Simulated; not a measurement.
Task: Name crystals whose computed values (r²SCAN+D4 (plane waves, PAW)) fall in these windows: gap (eV) 1.5 to 2.2; electron conductivity mass (mₑ) 0.33 to 0.43; B₀ by P(V) fit (GPa) 13 to 18.

Result: 

| crystal | gap (eV) | electron conductivity mass (mₑ) | B₀ by P(V) fit (GPa) |
|---|---|---|---|
| SnI2, P-1 (Pearson symbol aP9) | 1.90 | 0.39 | 15.4 |
Others may fit too.

Standing as an ambient phase not checked: SnI2, P-1 (Pearson symbol aP9). The cell was relaxed under the symmetry of its start. Scalar-relativistic: spin–orbit coupling is off unless named, which matters more the heavier the elements.

Potentials: the later of the program's two PAW sets.
